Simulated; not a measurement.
LaGeO:
```cif
data_Ge2La2O2
_chemical_formula_sum 'La2 Ge2 O2'
_space_group_name_H-M_alt 'P4/nmm :1'
_space_group_IT_number 129
_space_group_name_Hall 'P 4ab 2ab -1ab'
_cell_length_a 3.61836
_cell_length_b 3.61836
_cell_length_c 8.64341
_cell_angle_alpha 90.000
_cell_angle_beta 90.000
_cell_angle_gamma 90.000
loop_
_space_group_symop_operation_xyz
  'x, y, z'
  '-y+1/2, x+1/2, z'
  '-x, -y, z'
  'y+1/2, -x+1/2, z'
  'x+1/2, -y+1/2, -z'
  '-y, -x, -z'
  '-x+1/2, y+1/2, -z'
  'y, x, -z'
  '-x+1/2, -y+1/2, -z'
  'y, -x, -z'
  'x+1/2, y+1/2, -z'
  '-y, x, -z'
  '-x, y, z'
  'y+1/2, x+1/2, z'
  'x, -y, z'
  '-y+1/2, -x+1/2, z'
loop_
_atom_site_label
_atom_site_type_symbol
_atom_site_symmetry_multiplicity
_atom_site_Wyckoff_symbol
_atom_site_fract_x
_atom_site_fract_y
_atom_site_fract_z
_atom_site_occupancy
La1 La 2 c 0.50000 0.00000 0.33050 1
Ge1 Ge 2 a 0.00000 0.00000 0.00000 1
O1 O 2 c 0.00000 0.50000 0.39209 1
```

Relaxed at zero pressure with PBE in a plane-wave PAW code.

Q: The volume is raised by 6 % and shape and atoms relax at that volume. What pressure results, and how do the axes share the change?

A: -4.5 GPa; a 1.9 %, b 1.9 %, c 2.1 %; the energy rises by 17 meV/atom.

Q: Give the new structure.

A: 
Space group P4/nmm, origin choice 1 (No. 129); a = b = 3.688 Å, c = 8.821 Å, α = β = γ = 90.00°

```json
[
 {"atom": "La", "site": "2c", "symmetry": "4mm", "x": "0.5000", "y": "0.0000", "z": "0.3338"},
 {"atom": "Ge", "site": "2a", "symmetry": "-4m2", "x": "0.0000", "y": "0.0000", "z": "0.0000"},
 {"atom": "O", "site": "2c", "symmetry": "4mm", "x": "0.0000", "y": "0.5000", "z": "0.3958"}
]
```

The phase is kept; no other phase was compared at this pressure.

The start of the workflow was typed in or built on a structure type; neither database checked (COD, Materials Project) lists it. Its standing as an ambient phase is unchecked. The PBE relaxation kept the symmetry of its start; its stability against distortions is not shown here. Scalar-relativistic: spin–orbit coupling is off unless named, which matters more the heavier the elements.

Potentials: the earlier of the program's two PAW sets.
